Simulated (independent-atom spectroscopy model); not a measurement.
**Angle-resolved photoemission from 14 nm MoSe₂ on SrTiO₃**

Simulated: angle-resolved photoelectron peak ratio of a uniform film on a substrate, with effective attenuation lengths from TPP-2M inelastic mean free paths (nominal band gaps) corrected for elastic scattering by the single-scattering albedo, Dirac-Hartree-Slater cross sections, magic-angle geometry in the dipole approximation. Angles are from the surface normal. Film MoSe₂ (6.64 g/cm³) on SrTiO₃ (5.12 g/cm³), photon energy 9251.7 eV, peaks Se 2s (film) and Ti 1s (substrate).

Attenuation lengths: 9.17 nm for the film peak in the film, 5.51 nm for the substrate peak in the film and 5.83 nm in the substrate.

The ratio is R = R∞·[1 − exp(−d/(L_f cos θ))]/exp(−d/(L_s cos θ)), with L_f and L_s the first two lengths and R∞ = 0.8669 the ratio of the bulk signals, which holds the third.

| emission angle (°) | film/substrate ratio |
| --- | --- |
| 0 | 8.63 |
| 10 | 9.03 |
| 20 | 10.4 |
| 30 | 13.5 |
| 40 | 20.7 |
| 45 | 28.0 |
| 50 | 41.1 |
| 55 | 67.9 |
